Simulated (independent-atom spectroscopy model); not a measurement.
## X-ray reflectivity of GaAs / HfN / InP

Simulated: specular X-ray reflectivity by Parratt recursion with Névot-Croce roughness and Henke factors; no beam divergence or background; θ is the grazing angle of incidence, not 2θ. Photon energy 8047.8 eV; layers from the top.

```
layer  density (g/cm³)  thickness (nm)  roughness of its top (nm)
 GaAs             4.59            16.3                       0.49
  HfN            12.49            14.9                       0.43
  InP             4.81       substrate                       0.96
```

| θ (°) | log₁₀ R |
| --- | --- |
| 0.08 | -0.01 |
| 0.11 | -0.01 |
| 0.14 | -0.01 |
| 0.17 | -0.02 |
| 0.2 | -0.02 |
| 0.23 | -0.03 |
| 0.26 | -0.05 |
| 0.29 | -0.08 |
| 0.32 | -0.17 |
| 0.35 | -0.39 |
| 0.38 | -0.25 |
| 0.41 | -0.21 |
| 0.44 | -0.32 |
| 0.47 | -0.70 |
| 0.5 | -1.45 |
| 0.53 | -2.13 |
| 0.56 | -1.90 |
| 0.59 | -1.38 |
| 0.62 | -1.30 |
| 0.65 | -1.54 |
| 0.68 | -2.15 |
| 0.71 | -3.58 |
| 0.74 | -4.36 |
| 0.77 | -3.81 |
| 0.8 | -2.60 |
| 0.83 | -2.19 |
| 0.86 | -2.11 |
| 0.89 | -2.29 |
| 0.92 | -2.73 |
| 0.95 | -3.58 |
| 0.98 | -5.39 |
| 1.01 | -5.18 |
| 1.04 | -3.65 |
| 1.07 | -3.05 |
| 1.1 | -2.81 |
| 1.13 | -2.80 |
| 1.16 | -3.01 |
| 1.19 | -3.44 |
| 1.22 | -4.20 |
| 1.25 | -5.40 |
| 1.28 | -4.61 |
| 1.31 | -3.94 |
| 1.34 | -3.55 |
| 1.37 | -3.38 |
| 1.4 | -3.39 |
| 1.43 | -3.58 |
| 1.46 | -3.96 |
| 1.49 | -4.60 |
| 1.52 | -5.22 |
| 1.55 | -4.70 |

The reflectivity stays below one half from 0.44° on. Away from its ends the grid shows 6 minima deeper than 0.02 in log₁₀ R, and log₁₀ R is -4.7 at 1.55°.
